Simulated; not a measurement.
Ba2HfS4:
```xyz
7
Lattice="-2.4731 2.4731 7.9016 2.4731 -2.4731 7.9016 2.4731 2.4731 -7.9016" Properties=species:S:1:pos:R:3 pbc="T T T"
Ba     0.0000     0.0000     5.6547
Ba     0.0000     0.0000    10.1485
Hf     0.0000     0.0000     0.0000
S      0.0000     2.4731     0.0000
S      2.4731     0.0000     0.0000
S      0.0000     0.0000    13.2412
S      0.0000     0.0000     2.5620
```

Relaxed with r²SCAN. Special points in fractions of this cell's reciprocal vectors: Γ (0.000, 0.000, 0.000); X (0.000, 0.000, 0.500); P (0.250, 0.250, 0.250); N (0.000, 0.500, 0.000); M (0.500, 0.500, -0.500); S (0.274, 0.726, -0.274); S0 (-0.274, 0.274, 0.274); R (-0.049, 0.049, 0.500); G (0.500, 0.500, -0.049).

Q: List the band energies nearest the valence-band maximum at these points for r²SCAN (plane waves, PAW).

A: In eV from the valence-band maximum; about four levels below and three above (degenerate sets whole), none deeper than 8.9 eV; points with the same levels are listed once.

```tsv
k	below	above
Γ	-0.99 -0.99 -0.17 -0.17 -0.15	1.18 2.19 2.19
X	-0.80 -0.72 -0.16 0.00	4.15 4.20 4.47
P	-1.13 -1.13 -0.26 -0.26 -0.16	4.16 4.16 4.56
N	-1.42 -0.66 -0.58 -0.29	2.75 3.90 3.95
M	-1.17 -1.17 -0.90 -0.29 -0.29	1.19 2.85 2.85
S	-1.43 -0.70 -0.66 -0.24	2.78 3.86 3.94
R	-0.76 -0.75 -0.22 -0.01	4.06 4.20 4.38
```

Space group I4/mmm. The first step of the workflow began from a Materials Project structure, measured or hypothetical; the Crystallography Open Database copy checked does not list it. Its standing as an ambient phase is unchecked. The r²SCAN relaxation kept the symmetry of its start; whether a distortion lowers the energy is not shown. No spin polarisation was allowed. Spin–orbit coupling is left out wherever it is not named.

Potentials: the later of the program's two PAW sets.
